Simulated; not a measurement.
In PBEsol in a plane-wave PAW code, LaNbN$_{3}$ in the cubic perovskite structure (Pm-3m) relaxes to a = 4.063 Å. La has 12 nearest neighbours from 2.87 Å (cuboctahedral); Nb has 6 nearest neighbours from 2.03 Å (octahedral). Its formation energy from the elements is -1.02 eV/atom, with no fitted shifts.

Electronic character: metallic (no gap). Gap from PBEsol with spin–orbit coupling: none (metallic). The magnetic state found is non-magnetic (starting moments vanished).

An equation-of-state fit gives a bulk modulus of 207 GPa. The relaxed-ion elastic constants in GPa are C11 = 415, C12 = 106, C44 = 72.5. The elastic constants imply a Debye temperature near 533 K. The highest mode at Γ lies at 623 cm⁻¹.

The start of the workflow was typed in or built on a structure type; neither database checked (COD, Materials Project) lists it. Its standing as an ambient phase is unchecked. The PBEsol relaxation kept the symmetry of its start. At this level the phase is dynamically unstable (imaginary phonons). The workflow began spin-polarised and lost its moments. As this level gives no gap, shear constants depend on the k-mesh and smearing (Fermi–Dirac, 0.1 eV here). As this level gives no gap, phonon frequencies hold no LO–TO term and depend on the k-mesh and smearing (Fermi–Dirac, 0.1 eV here). The references are the lowest solids computed at this level, not always the standard phases (solids in place of the gases). Spin–orbit coupling is left out wherever it is not named.

Potentials: the earlier of the program's two PAW sets. The files were generated under PBE; for other functionals the program regenerates the frozen cores, and for LDA and PBEsol the local potential too.
